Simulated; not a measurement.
A starting guess for Cs2ZrAg3F12:

```xyz
18
Lattice="3.9072 2.2558 7.6206 -3.9072 2.2558 7.6206 0.0000 -4.5116 7.6206" Properties=species:S:1:pos:R:3 pbc="T T T"
Cs     0.0000     0.0000    20.4411
Cs     0.0000     0.0000     2.4207
Zr     0.0000     0.0000    11.4309
Ag    -1.9536    -1.1279     7.6206
Ag     1.9536    -1.1279     7.6206
Ag     0.0000     2.2558     7.6206
F      0.0000    -1.8411    12.6513
F      0.0000     1.8411    10.2105
F      1.5944     0.9205    12.6513
F     -1.5944    -0.9205    10.2105
F     -1.5944     0.9205    12.6513
F      1.5944    -0.9205    10.2105
F      1.4990     0.8654     7.3224
F     -1.4990    -0.8654    15.5394
F     -1.4990     0.8654     7.3224
F      1.4990    -0.8654    15.5394
F      0.0000    -1.7309     7.3224
F      0.0000     1.7309    15.5394
```

Problem. What pressure and largest force component does DFT-r²SCAN with PAW potentials find here?

Solution. -5.4 GPa and 2.12 eV/Å.

Problem. Cell and atoms are relaxed under the start's symmetry. What changes?

Solution. The volume shrinks by 12.0 % and the energy changes by -109 meV/atom; space group R-3m. Structure at the end of this first relaxation, on a coarse k-mesh:
```xyz
18
Lattice="3.7764 2.1803 7.1780 -3.7764 2.1803 7.1780 0.0000 -4.3606 7.1780" Properties=species:S:1:pos:R:3 pbc="T T T"
Cs     0.0000     0.0000    19.1116
Cs     0.0000     0.0000     2.4225
Zr     0.0000     0.0000    10.7670
Ag    -1.8882    -1.0901     7.1780
Ag     1.8882    -1.0901     7.1780
Ag     0.0000     2.1803     7.1780
F      0.0000    -1.6783    11.8816
F      0.0000     1.6783     9.6525
F      1.4535     0.8392    11.8816
F     -1.4535    -0.8392     9.6525
F     -1.4535     0.8392    11.8816
F      1.4535    -0.8392     9.6525
F      1.5031     0.8678     6.6061
F     -1.5031    -0.8678    14.9280
F     -1.5031     0.8678     6.6061
F      1.5031    -0.8678    14.9280
F      0.0000    -1.7357     6.6061
F      0.0000     1.7357    14.9280
```

The start of the workflow was typed in or built on a structure type; neither database checked (COD, Materials Project) lists it. Its standing as an ambient phase is unchecked. Symmetry was held in the r²SCAN relaxation; whether a distortion lowers the energy is not shown. No spin polarisation was allowed. Scalar-relativistic: spin–orbit coupling is off unless named, which matters more the heavier the elements.

Potentials: the later of the program's two PAW sets.
